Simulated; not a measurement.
A structure of BaTiO$_{3}$ relaxed with PBEsol (plane waves to 420 eV, PAW, scalar-relativistic); single points at other levels follow on the same geometry (PAW; PBEsol+SOC at 420 eV on a 8×8×8 k-mesh; spin-orbit coupling only where +SOC is written). Space group R3m (No. 160).

```cif
data_BaO3Ti
_chemical_formula_sum 'Ba1 Ti1 O3'
_space_group_name_H-M_alt 'P 1'
_space_group_IT_number 1
_cell_length_a 3.98939
_cell_length_b 3.98939
_cell_length_c 3.98939
_cell_angle_alpha 89.865
_cell_angle_beta 89.865
_cell_angle_gamma 89.865
loop_
_space_group_symop_operation_xyz
  'x, y, z'
loop_
_atom_site_label
_atom_site_type_symbol
_atom_site_fract_x
_atom_site_fract_y
_atom_site_fract_z
_atom_site_occupancy
Ba1 Ba 0.59407 0.59407 0.59407 1
Ti1 Ti 0.10496 0.10496 0.10496 1
O1 O 0.57574 0.08202 0.08202 1
O2 O 0.08202 0.08202 0.57574 1
O3 O 0.08202 0.57574 0.08202 1
```

| level | gap (eV) | kind | conduction minimum |
|---|---|---|---|
| PBEsol | 2.32 | indirect | Γ |
| PBEsol+SOC | [?] | [?] | [?] |

Some entries are withheld; supply them.


- PBEsol+SOC, gap (eV): 2.31
- PBEsol+SOC, kind: indirect
- PBEsol+SOC, conduction minimum: Γ

The shift from spin-orbit coupling is approximate. No spin polarisation in the result.

It was reached from a disturbed copy of a P4mm (No. 99) cell, against which it lies -1.10 eV/atom.

The first start was generated by placing the elements on the sites of a structure type. A measured structure of BaTiO3 has the same space group, R3m (No. 160); the sites were not compared with it. Another known form has space group No. 99.
